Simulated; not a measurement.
Ta2GaC:
```yaml
crystal:
  lattice:
    - [3.12372, 0.00000, 0.00000]
    - [-1.56186, 2.70522, 0.00000]
    - [0.00000, 0.00000, 13.62998]
  atoms:
    - { symbol: Ta, position: [0.33333, 0.66667, 0.59042] }
    - { symbol: Ta, position: [0.66667, 0.33333, 0.40958] }
    - { symbol: Ta, position: [0.66667, 0.33333, 0.09042] }
    - { symbol: Ta, position: [0.33333, 0.66667, 0.90958] }
    - { symbol: Ga, position: [0.33333, 0.66667, 0.25000] }
    - { symbol: Ga, position: [0.66667, 0.33333, 0.75000] }
    - { symbol: C, position: [0.00000, 0.00000, 0.00000] }
    - { symbol: C, position: [0.00000, 0.00000, 0.50000] }
```

Relaxed with PBE. Special points in fractions of this cell's reciprocal vectors: Γ (0.000, 0.000, 0.000); M (0.500, 0.000, 0.000); K (0.333, 0.333, 0.000); A (0.000, 0.000, 0.500); L (0.500, 0.000, 0.500); H (0.333, 0.333, 0.500).

### Question
List the band energies nearest the Fermi level at these points for plane-wave PAW PBE.

### Answer
In eV from the Fermi level; about four levels below and three above (degenerate sets whole), none deeper than 8.9 eV; points with the same levels are listed once.

```csv
k,below,above
Γ,-0.41 -0.41 -0.36 -0.36,1.16 1.16 1.39 1.39
M,-3.29 -3.09 -2.02 -1.94,1.30 1.40 1.73
K,-2.00 -2.00 -1.44 -0.09,0.67 0.67 1.86 1.86
A,-0.38 -0.38 -0.38 -0.38,1.27 1.27 1.27 1.27
L,-3.24 -3.24 -1.98 -1.98,1.74 1.74 1.80 1.80
H,-1.92 -1.92 -0.80 -0.80,0.65 0.65 2.01 2.01
```

Space group P6_3/mmc. The workflow started from a Materials Project entry (that database holds measured and hypothetical structures alike); the Crystallography Open Database copy checked does not list it. Whether it is the stable phase at ambient conditions was not checked. Symmetry was held in the PBE relaxation; whether a distortion lowers the energy is not shown. No spin polarisation was allowed. Scalar-relativistic: spin–orbit coupling is off unless named, which matters more the heavier the elements.

Potentials: the earlier of the program's two PAW sets.
